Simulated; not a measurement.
Simulated. Plane-wave DFT: natural occupations of the f shells on orthogonalised atomic orbitals at the end of the run, rising, by spin; atoms or cell relaxed as the task says.

```
cell
1.0
     0.0000   -8.0427    0.0000
     0.0000    0.0000    8.0427
    -8.0427    0.0000    0.0000
Al Eu La Lu
16 4 3 1
Direct
  0.6233 0.6230 0.8758
  0.1246 0.6291 0.3723
  0.6280 0.1269 0.3759
  0.1267 0.1234 0.8760
  0.8785 0.8703 0.8754
  0.3758 0.8760 0.3781
  0.8741 0.3727 0.3788
  0.3749 0.3740 0.8773
  0.6225 0.8775 0.6313
  0.1268 0.8753 0.1217
  0.6292 0.3728 0.1270
  0.1272 0.3789 0.6233
  0.8744 0.6250 0.6273
  0.3769 0.6255 0.1282
  0.8714 0.1255 0.1223
  0.3747 0.1241 0.6263
  0.9993 0.4946 0.9979
  0.5008 0.4997 0.4976
  0.0001 0.9978 0.5003
  0.5016 0.0010 0.0003
  0.2512 0.2512 0.2555
  0.2486 0.7472 0.7466
  0.7503 0.7502 0.2480
  0.7499 0.2503 0.7509
```

Starting moments (μB): Eu number 1 7.46, Eu number 2 7.46, Eu number 3 7.46, Eu number 4 7.46; others 0.

| quantity | value |
| --- | --- |
| cell charge | 0 e |
| spin | collinear |
| scf start | atoms |
| lower state search | off |
| functional | PBE |
| wave cutoff | 420 eV |
| k mesh | 4, 4, 4 |
| k shift | 0, 0, 0 mesh steps |
| gaussian smearing | 0.05 eV |
| task | relax cell and atoms |

Task: How are the f shells occupied at the end?

Result: 

```json
{"shell atom": "17", "shell element": "Eu", "shell spin": "up", "shell occupation 1 (e)": "0.96", "shell occupation 2 (e)": "0.96", "shell occupation 3 (e)": "0.96", "shell occupation 4 (e)": "0.96", "shell occupation 5 (e)": "0.96", "shell occupation 6 (e)": "0.96", "shell occupation 7 (e)": "0.97"}
{"shell atom": "17", "shell element": "Eu", "shell spin": "down", "shell occupation 1 (e)": "0", "shell occupation 2 (e)": "0.01", "shell occupation 3 (e)": "0.01", "shell occupation 4 (e)": "0.01", "shell occupation 5 (e)": "0.01", "shell occupation 6 (e)": "0.01", "shell occupation 7 (e)": "0.01"}
{"shell atom": "18", "shell element": "Eu", "shell spin": "up", "shell occupation 1 (e)": "0.96", "shell occupation 2 (e)": "0.96", "shell occupation 3 (e)": "0.96", "shell occupation 4 (e)": "0.96", "shell occupation 5 (e)": "0.96", "shell occupation 6 (e)": "0.96", "shell occupation 7 (e)": "0.97"}
{"shell atom": "18", "shell element": "Eu", "shell spin": "down", "shell occupation 1 (e)": "0", "shell occupation 2 (e)": "0.01", "shell occupation 3 (e)": "0.01", "shell occupation 4 (e)": "0.01", "shell occupation 5 (e)": "0.01", "shell occupation 6 (e)": "0.01", "shell occupation 7 (e)": "0.01"}
{"shell atom": "19", "shell element": "Eu", "shell spin": "up", "shell occupation 1 (e)": "0.96", "shell occupation 2 (e)": "0.96", "shell occupation 3 (e)": "0.96", "shell occupation 4 (e)": "0.96", "shell occupation 5 (e)": "0.96", "shell occupation 6 (e)": "0.96", "shell occupation 7 (e)": "0.97"}
{"shell atom": "19", "shell element": "Eu", "shell spin": "down", "shell occupation 1 (e)": "0", "shell occupation 2 (e)": "0.01", "shell occupation 3 (e)": "0.01", "shell occupation 4 (e)": "0.01", "shell occupation 5 (e)": "0.01", "shell occupation 6 (e)": "0.01", "shell occupation 7 (e)": "0.01"}
{"shell atom": "20", "shell element": "Eu", "shell spin": "up", "shell occupation 1 (e)": "0.96", "shell occupation 2 (e)": "0.96", "shell occupation 3 (e)": "0.96", "shell occupation 4 (e)": "0.96", "shell occupation 5 (e)": "0.96", "shell occupation 6 (e)": "0.96", "shell occupation 7 (e)": "0.97"}
{"shell atom": "20", "shell element": "Eu", "shell spin": "down", "shell occupation 1 (e)": "0", "shell occupation 2 (e)": "0.01", "shell occupation 3 (e)": "0.01", "shell occupation 4 (e)": "0.01", "shell occupation 5 (e)": "0.01", "shell occupation 6 (e)": "0.01", "shell occupation 7 (e)": "0.01"}
```

Caveats: 4f shell without a U, which puts 4f levels too near the Fermi level; occupations loosely converged; open f or d shells may hold a state above the lowest.

Time and hardware: a run of the PBE cell relaxation behind this (24 atoms in its input) needed 10 min (wall time) on 8 threads of Intel Xeon Platinum 8259CL (Skylake/Cascade Lake), with a peak memory of 5.1 GiB. The command was `dft run input.yaml --threads 8 --pin off --max-ram 14336MiB --backend cpu --events-out ev --progress --plain --runs-dir out`. The host was shared, and the program was a development build.
